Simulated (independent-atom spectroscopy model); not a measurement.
**X-ray reflectivity of WSe₂ / SiC**

Simulated: specular X-ray reflectivity by Parratt recursion with Névot-Croce roughness and Henke factors; no beam divergence or background; θ is the grazing angle of incidence, not 2θ. Photon energy 6930.3 eV; layers from the top.

| layer | density (g/cm³) | thickness (nm) | roughness of its top (nm) |
| --- | --- | --- | --- |
| WSe₂ | 8.8 | 25.3 | 0.28 |
| SiC | 3.21 | substrate | 0.76 |

| θ (°) | log₁₀ R |
| --- | --- |
| 0.1 | -0.02 |
| 0.15 | -0.02 |
| 0.2 | -0.03 |
| 0.25 | -0.04 |
| 0.3 | -0.06 |
| 0.35 | -0.08 |
| 0.4 | -0.13 |
| 0.45 | -0.32 |
| 0.5 | -0.99 |
| 0.55 | -0.97 |
| 0.6 | -1.74 |
| 0.65 | -1.46 |
| 0.7 | -1.61 |
| 0.75 | -2.29 |
| 0.8 | -2.01 |
| 0.85 | -1.97 |
| 0.9 | -2.47 |
| 0.95 | -2.63 |
| 1 | -2.34 |
| 1.05 | -2.52 |
| 1.1 | -3.03 |
| 1.15 | -2.84 |
| 1.2 | -2.71 |
| 1.25 | -2.98 |
| 1.3 | -3.34 |
| 1.35 | -3.10 |
| 1.4 | -3.05 |
| 1.45 | -3.35 |
| 1.5 | -3.56 |
| 1.55 | -3.36 |
| 1.6 | -3.37 |
| 1.65 | -3.64 |
| 1.7 | -3.77 |
| 1.75 | -3.61 |
| 1.8 | -3.65 |
| 1.85 | -3.88 |
| 1.9 | -3.96 |
| 1.95 | -3.86 |
| 2 | -3.91 |
| 2.05 | -4.10 |

The reflectivity stays below one half from 0.45° on. Away from its ends the grid shows 9 minima deeper than 0.02 in log₁₀ R, and log₁₀ R is -4.1 at 2.05°.
